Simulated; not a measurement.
An input:

Input:
```yaml
crystal:
  lattice:
    - [5.7770721838, 0.0, 0.0]
    - [0.0, 3.7146713656, 0.0]
    - [0.0, 0.0, 6.6697227146]
  atoms:
    - { symbol: Co, position: [0.1395455945, 0.75, 0.9334288011] }
    - { symbol: Co, position: [0.8604544055, 0.25, 0.0665711989] }
    - { symbol: Co, position: [0.3604544055, 0.25, 0.4334288011] }
    - { symbol: Co, position: [0.6395455945, 0.75, 0.5665711989] }
    - { symbol: Mo, position: [0.9669708715, 0.25, 0.6696549556] }
    - { symbol: Mo, position: [0.0330291285, 0.75, 0.3303450444] }
    - { symbol: Mo, position: [0.5330291285, 0.75, 0.1696549556] }
    - { symbol: Mo, position: [0.4669708715, 0.25, 0.8303450444] }
    - { symbol: P, position: [0.2331980978, 0.25, 0.1192814799] }
    - { symbol: P, position: [0.7668019022, 0.75, 0.8807185201] }
    - { symbol: P, position: [0.2668019022, 0.75, 0.6192814799] }
    - { symbol: P, position: [0.7331980978, 0.25, 0.3807185201] }
kpoints:
  mp_grid: { grid: [7, 11, 6] }
hamiltonian:
  xc: r2scan
  pseudopotentials: { kind: paw }
scf:
  occupations: { method: gaussian, width: 0.05 }
relax:
  f_tol: 0.01
  max_steps: 60
  cell: { stress_tol: 0.03 }
output: { eigenvalues: true }
```

Problem. How many symmetry operations and irreducible k-points will the run report?

Solution. 8 operations, 96 of 462 k-points.

Problem. With a cutoff of 500 eV, how many plane waves at Γ?

Solution. 3641.

It took very roughly 9 core-minutes on shared server cores.

Space group Pnma. The first step of the workflow began from a Materials Project structure, measured or hypothetical; the Crystallography Open Database copy checked does not list it. Whether it is the stable phase at ambient conditions was not checked. The cell was relaxed with r²SCAN under the symmetry of its start; its stability against distortions is not shown here. No spin polarisation was allowed.

Potentials: the later of the program's two PAW sets.

The program is a plane-wave DFT code.
